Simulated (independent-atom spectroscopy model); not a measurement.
## Cs₂AgSbCl₆: photoelectron survey

Material: Cs₂AgSbCl₆, density 3.879 g/cm³ (from a cell in the Crystallography Open Database). Simulated survey. Each area is atoms × Dirac-Hartree-Slater cross section × dipole angular factor (unpolarised light) × TPP-2M mean free path, with flat transmission and tabulated elemental binding energies, so there are no chemical shifts. The TPP-2M gap parameter is set to 0, which shortens the paths if the solid is an insulator. At this photon energy non-dipole terms are ignored and TPP-2M is extrapolated. Listed are full shells bound by more than 14 eV, with kinetic energy above 150 eV and area above 1 % of the strongest (a doublet is listed only if both partners pass the cuts on binding and kinetic energy, and then whole if its stronger partner passes 1 %); Auger lines and the 2s levels of N, O and F are left out, and shallow levels are bands in real solids.

Conditions: photon energy 2984.3 eV, 45° between source and analyser.

Peaks as binding energy (eV) (assignment, relative intensity): 18.0 (Cl 3s, 4.1), 22.7 (Cs 5s, 1.9), 32.1 (Sb 4d5/2, 5.2), 33.3 (Sb 4d3/2, 3.7), 58.3 (Ag 4p3/2, 6.0), 63.7 (Ag 4p1/2, 3.3), 77.5 (Cs 4d5/2, 18.7), 79.8 (Cs 4d3/2, 13.2), 95.6 (Sb 4p, 13.4), 97.0 (Ag 4s, 3.2), 153.2 (Sb 4s, 4.3), 161.3 (Cs 4p3/2, 23.8), 172.4 (Cs 4p1/2, 12.6), 200.0 (Cl 2p3/2, 19.7), 202.0 (Cl 2p1/2, 10.1), 232.3 (Cs 4s, 10.8), 270.0 (Cl 2s, 36.1), 368.3 (Ag 3d5/2, 22.6), 374.0 (Ag 3d3/2, 15.7), 528.2 (Sb 3d5/2, 34.8), 537.5 (Sb 3d3/2, 24.3), 573.0 (Ag 3p3/2, 32.0), 603.8 (Ag 3p1/2, 16.9), 719.0 (Ag 3s, 13.4), 726.6 (Cs 3d5/2, 100.0), 740.5 (Cs 3d3/2, 69.9), 766.4 (Sb 3p3/2, 39.0), 812.7 (Sb 3p1/2, 20.3), 940.0 (Sb 3s, 14.9), 1003.0 (Cs 3p3/2, 90.2), 1071.0 (Cs 3p1/2, 45.9), 1211.0 (Cs 3s, 31.2), 2822.0 (Cl 1s, 79.8).
